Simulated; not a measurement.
The cell whose phonons are given is a generated cell of Rh: the first start was made by placing the elements on the sites of a structure type, and the end was not matched to a known phase here, so it may be hypothetical. Known forms of Rh include space group No. 225.

Phonons of a relaxed structure of Rh by density-functional perturbation theory (low response-accuracy setting, no LO–TO term) at Γ and zone-boundary points with q components 0 or ½ of the primitive reciprocal vectors. Method: r2SCAN (plane waves to 500 eV, PAW, scalar-relativistic). Γ-centred k-mesh 16×16×16, Fermi–Dirac smearing 0.05 eV. The values are rounded to 5 cm⁻¹; in metals and narrow-gap cells they move by 10 % and more with mesh and smearing.

```
CELL_PARAMETERS angstrom
     -2.37238     2.37238     1.35342
      2.37238    -2.37238     1.35342
      2.37238     2.37238    -1.35342
ATOMIC_POSITIONS crystal
  Rh 0.75000 0.25000 0.50000
  Rh 0.00000 0.00000 0.00000
```

Space group I4₁/amd (No. 141), AFLOW prototype A_tI4_141_a (A5, as in Sn).

```tsv
q	wavenumbers (cm⁻¹; i marks imaginary)
Γ	0 (×3), 155, 235 (×2)
N (½, 0, 0)	70i, 90, 105, 200, 215, 220
X (½, ½, 0)	20i (×2), 175 (×2), 195 (×2)
M (½, ½, ½)	25i (×2), 105 (×2), 250 (×2)
```

It is dynamically unstable by the imaginary mode at N (½, 0, 0) (70i cm⁻¹). The modes at X (½, ½, 0) (20i cm⁻¹) and M (½, ½, ½) (25i cm⁻¹) are so soft that a denser mesh or other smearing could make them real.

The run was made without spin polarisation.
